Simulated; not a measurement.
**GaB2As3 and its competing phases**

Method: DFT PBE, scalar-relativistic, plane waves, PAW. Settings: cutoff 420 eV, Γ-centred meshes spaced at most about 0.3 Å⁻¹ (2π included), Gaussian smearing. No spin polarisation.

Energies over the elements count from the elements' standard structures at the same level, with no fitted energy shifts.

These are static total energies at zero pressure. The reference form of As is held partly by dispersion forces, which this level lacks.

The competitors are the elements and 4 reference phases of this chemical system (from databases or known types: B6As, BAs, Ga3As, GaAs), relaxed at the same level; other known phases may be missing.

The candidate was reached from: Ga and B ordered on zinc blende sites.

```cif
data_structure
_symmetry_space_group_name_H-M 'P3m1'
_symmetry_Int_Tables_number 156
_cell_length_a 3.6073
_cell_length_b 3.6073
_cell_length_c 9.0056
_cell_angle_alpha 90.000
_cell_angle_beta 90.000
_cell_angle_gamma 120.000
_cell_volume 101.49
loop_
_atom_site_label
_atom_site_type_symbol
_atom_site_symmetry_multiplicity
_atom_site_Wyckoff_symbol
_atom_site_fract_x
_atom_site_fract_y
_atom_site_fract_z
_atom_site_occupancy
Ga1 Ga 1 b 0.33333 0.66667 0.66366 1
B1 B 1 a 0.00000 0.00000 0.01213 1
B2 B 1 c 0.66667 0.33333 0.31694 1
As1 As 1 a 0.00000 0.00000 0.78154 1
As2 As 1 b 0.33333 0.66667 0.39038 1
As3 As 1 c 0.66667 0.33333 0.08535 1
```

Q: Into what would it decompose?

A: Its formation energy is 0.063 eV/atom. The lowest competing mixture at this composition is this:

```csv
phase,space group,source,share of atoms,ΔE_f (eV/atom)
As,-,element,0.2778,-0.0010
B6As,R-3m (No. 166),Materials Project,0.3889,-0.174
GaAs,F-43m (No. 216),COD,0.3333,-0.352
```

The lowest database cell of As (-0.0010) lies slightly below the reference, hence the non-zero entry.

The mixture lies at -0.185 eV/atom, and the candidate lies 0.25 eV/atom above it. The candidate matches no cell in the subsets of the Crystallography Open Database and the Materials Project at hand. The margin is far too high for a likely synthesis.
